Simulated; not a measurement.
**What DFT gives for BiPO4**

```
Bi P O
1.0
     4.94345    0.00000    0.00000
     0.00000    7.15179    0.00000
    -0.52357    0.00000    4.74243
Bi P O
2 2 8
Direct
  0.14400 0.00000 0.17500
  0.85600 0.50000 0.82500
  0.31000 0.50000 0.32500
  0.69000 0.00000 0.67500
  0.22000 0.33200 0.12500
  0.78000 0.83200 0.87500
  0.10800 0.66800 0.25700
  0.89200 0.16800 0.74300
  0.60700 0.56100 0.27800
  0.39300 0.06100 0.72200
  0.30000 0.43900 0.64000
  0.70000 0.93900 0.36000
```

Method: PBE, no spin polarisation; PAW, plane waves to 420 eV, 5×4×6 Γ-centred mesh, fermi-dirac occupations (width 0.1 eV), atoms fixed.

(1) Is it stable against the elements?

(2) Which atom feels the largest force, and which way?

(3) Is there a gap, and of what kind?

(4) What is the character of the valence top and the conduction bottom?

Origin: a database entry at a rescaled volume. Caveats: no spin-orbit coupling, which can shift this gap by tenths of an eV; atoms or cell far from equilibrium.

## Answers

(1) -1.75 eV an atom against the elements' usual phases (free molecules for gases, crystals otherwise, with no correction for O₂ or N₂), so it is bound against them; other compounds may still compete. Relaxing would lower it.

(2) The largest is on P3 (and as large on other atoms): 1.73 eV/Å, components (1.47, 0.19, 0.88). It makes 125° with the line to a nearest neighbour, O5 at 1.57 Å.

(3) The gap is 2.58 eV, indirect (the least direct gap found is 2.87 eV).

(4) Within 0.7 eV of the edges, the states project mainly on O p (95 %) below the gap and on Bi p (73 %) and O p (16 %) above it.

The run behind this (12 atoms in its input) took 1.9 min of wall time on one thread (processor not recorded). The program was a development build.
